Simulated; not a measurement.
Input file for the program:

Input:
```yaml
crystal:
  lattice:
    - [3.1066369095, 0.0, 0.0]
    - [-1.5533184548, 2.690426484, 0.0]
    - [0.0, 0.0, 4.9786321529]
  atoms:
    - { symbol: Al, position: [0.6666666667, 0.3333333333, 0.0034145249] }
    - { symbol: Al, position: [0.3333333333, 0.6666666667, 0.5034145249] }
    - { symbol: N, position: [0.6666666667, 0.3333333333, 0.6217854751] }
    - { symbol: N, position: [0.3333333333, 0.6666666667, 0.1217854751] }
kpoints:
  mp_grid: { grid: [8, 8, 4] }
hamiltonian:
  xc: hse06
  pseudopotentials: { kind: paw }
scf:
  n_extra_bands: 6
  occupations: { method: fixed }
output:
  eigenvalues: true
  eigenstates:
    e_range: [-9.0, 15.3]
    kpoints:
      - [0.0, 0.0, 0.0]  # VBM
      - [0.0, 0.0, 0.0]  # CBM
      - [0.0, 0.0, 0.0]  # GAMMA
      - [0.0, 0.0, 0.5]  # A
      - [0.3333333333, 0.3333333333, 0.0]  # K
      - [0.3333333333, 0.3333333333, 0.5]  # H
      - [0.5, 0.0, 0.0]  # M
      - [0.5, 0.0, 0.5]  # L
```

Output (shortened):

```
Pseudopotential: Al, paw, valence charge 3
Pseudopotential: N, paw, valence charge 5
Functional definition: HSE06
davidson cushion auto → on  (no smearing: the cushion is to keep the highest requested band from converging to the state above it …
Crystal: 4 atoms, lattice volume = 41.612 Å³
Basis set: ecut = 420 eV, 809 PW (Γ)
Bands: 14, of which v1, the nominal top of the filled ones, is band 8 counted from 1 (7 counted from 0)
Symmetry: 12 space group operations
Space group: P63mc (ITA 186), of the structure as read, at distance tolerance 3.5e-5 Å
k-points: 30 of 256 (time reversal used)
SCF iter   1: F=—  HF=-1848.483307 eV  |F-HF|=—  |Δ(HF+E_count)|=         —  Δρ=8.05e-4  dr2=1.11e-4  ethr=1.77e-3  ⟨swp⟩=2.2  Hψ=3255  notcnv=0
preconditioner: auto → none
SCF iter   2: F=-1848.483603 eV  HF=-1848.483535 eV  |F-HF|=6.80e-5  |Δ(HF+E_count)|=   2.28e-4  Δρ=4.05e-4  dr2=2.63e-5  ethr=6.92e-7  ⟨swp⟩=4.8  Hψ=1576  notcnv=0  defer=1
SCF 1 stopped early in 2 iterations: F = -1848.483603 eV  dr2 = 2.63e-5
Crystal: 4 atoms, lattice volume = 41.612 Å³
Exchange kernel: α = 0.2500, screened, ω = 0.2079 Å⁻¹, Wigner–Seitz truncation, v(0) = 1046.2839 eV·Å³, q-mesh 8×8×4, nearest image of the exchange supercell L …
Frozen-core exchange: fock
SCF iter   1: F=—  HF=-1849.423442 eV  |F-HF|=—  |Δ(HF+E_count)|=         —  Δρ=6.27e-3  dr2=7.66e-3  ethr=1.64e-6  ⟨swp⟩=8.1  Hψ=2531  notcnv=0
preconditioner: auto → none
SCF iter   2: F=—  HF=-1849.420586 eV  |F-HF|=—  |Δ(HF+E_count)|=   2.86e-3  Δρ=2.83e-3  dr2=2.15e-3  ethr=1.64e-6  ⟨swp⟩=3.6  Hψ=1412  notcnv=0
iter 3 solved again at ethr=1.30e-8 eV; its pass at ethr=1.64e-6 eV (dr2=2.07e-6 eV) is discarded
SCF iter   3: F=—  HF=-1849.419890 eV  |F-HF|=—  |Δ(HF+E_count)|=   6.96e-4  Δρ=8.66e-5  dr2=4.79e-4  ethr=1.30e-8  ⟨swp⟩=3.3  Hψ=2482  notcnv=0  defer=2
SCF iter   4: F=—  HF=-1849.424769 eV  |F-HF|=—  |Δ(HF+E_count)|=   4.88e-3  Δρ=4.99e-4  dr2=8.71e-5  ethr=1.30e-8  ⟨swp⟩=6.7  Hψ=2322  notcnv=0  defer=3
SCF iter   5: F=—  HF=-1849.424749 eV  |F-HF|=—  |Δ(HF+E_count)|=   2.06e-5  Δρ=7.65e-5  dr2=7.22e-6  ethr=1.30e-8  ⟨swp⟩=4.0  Hψ=1642  notcnv=0
SCF iter   6: F=-1849.424795 eV  HF=-1849.424795 eV  |F-HF|=6.70e-7  |Δ(HF+E_count)|=   4.67e-5  Δρ=5.93e-5  dr2=1.63e-6  ethr=1.14e-8  ⟨swp⟩=4.5  Hψ=1557  notcnv=0
SCF 2 stopped early in 6 iterations: F = -1849.424795 eV  dr2 = 1.63e-6
hybrid outer 1: dexx = +5.460e-3 eV, tail = 9.86e-6 eV
Crystal: 4 atoms, lattice volume = 41.612 Å³
Exchange kernel: α = 0.2500, screened, ω = 0.2079 Å⁻¹, Wigner–Seitz truncation, v(0) = 1046.2839 eV·Å³, q-mesh 8×8×4, nearest image of the exchange supercell L …
Frozen-core exchange: fock
SCF iter   1: F=—  HF=-1849.424792 eV  |F-HF|=—  |Δ(HF+E_count)|=         —  Δρ=2.17e-5  dr2=9.69e-8  ethr=3.08e-7  ⟨swp⟩=2.7  Hψ=994  notcnv=0
preconditioner: auto → none
SCF iter   2: F=-1849.424792 eV  HF=-1849.424792 eV  |F-HF|=1.27e-8  |Δ(HF+E_count)|=   6.70e-8  Δρ=8.35e-6  dr2=2.39e-8  ethr=5.32e-10  ⟨swp⟩=4.7  Hψ=1631  notcnv=0
SCF 3 converged in 2 iterations: F = -1849.424792 eV  dr2 = 2.39e-8
hybrid outer 2: dexx = +8.719e-8 eV, tail = 5.30e-8 eV, Δε = 1.72e-3 eV (about 1.60e-4 eV left of the loop's levels)
NSCF: frozen V_eff on 8 k-points
hybrid SCF converged: 2 outer / 8 inner (+2 warm-up), last move |dexx| = 8.72e-8 eV, tail = 5.30e-8 eV
Stability not checked (fock_operator)
Free energy (F): -1849.424792 eV
Frozen-core exchange: fock
Harris-Foulkes:  -1849.424792 eV  (|F-HF|=1.27e-8)
Internal energy: -1849.424792 eV  (E = F + TS)
E sigma→0 (E₀):  -1849.424792 eV
Fermi energy:    6.272388 eV
--- Per-component energies (eV) ---
  E_band       = 8.357694
  E_kinetic    = 320.360965
  E_local      = -446.608779  (includes V_loc(G=0)·N_el)
  E_nonlocal   = 108.501411
  E_hartree    = 156.019648
  E_xc         = -165.313279
  E_vxc        = -174.023164  (∫ρ·V_xc dr)
  E_exx        = -35.898047  (= α·E_x^exact, valence–valence)
  E_paw        = -1193.776798  (= ΣΔE_a)
  E_vpaw       = -40.115310  (= ΣTr[D̂ρ^β])
  E_aug_tail   = 0.000192  (compensation charges beyond the density's cutoff)
  E_ewald      = -592.576117
  E_core_change = -0.133989  (= ΣΔE_core)
  E_smearing   =  0.000000  (= −TS)
  E_closure    = 0.000000  (closes the sum)
  Σ components = -1849.424792   (vs F -1849.424792, Δ=0.00e0)
  [band-id]    e_kinetic+e_local+e_nonlocal+2·e_hartree+e_vxc+2·e_exx+e_vpaw+e_augmentation_tail = 8.358518   (vs E_band 8.357694, Δ=8.23e-4)
--- Band table (eV; the first three rows and the last of 30) ---
  k-point 0: bands = ["-10.4076", "-8.1295", "-0.2157", "5.3279", "5.3279", "6.0403", "6.0403", "6.2724", "11.8708", "14.4643", "18.7575", "19.0871", "19.0871", "21.1331"]
  k-point 1: bands = ["-10.1546", "-8.5848", "0.6499", "5.0064", "5.4267", "5.4267", "5.9302", "5.9302", "12.8656", "14.5931", "18.3601", "19.0466", "19.0466", "19.7088"]
  k-point 2: bands = ["-9.4609", "-9.4609", "2.6892", "2.6892", "5.6728", "5.6728", "5.6728", "5.6728", "14.2656", "14.2656", "18.3211", "18.3211", "19.4122", "19.4122"]
  k-point 29: bands = ["-7.7426", "-7.7426", "0.8442", "0.8442", "2.5035", "2.5035", "5.3639", "5.3639", "14.5838", "14.5838", "16.2825", "16.2825", "19.8565", "19.8565"]
```

Cost: about 90 core-seconds (a rough figure) on shared cores.

The points marked VBM and CBM come from a semilocal run.

Space group P6_3mc (wurtzite). The cell was relaxed with r²SCAN under the symmetry of its start.

Potentials: the later of the program's two PAW sets. The files were generated under PBE; for this run the program regenerated the frozen cores, and the local potential with them.

The program is a plane-wave DFT code.
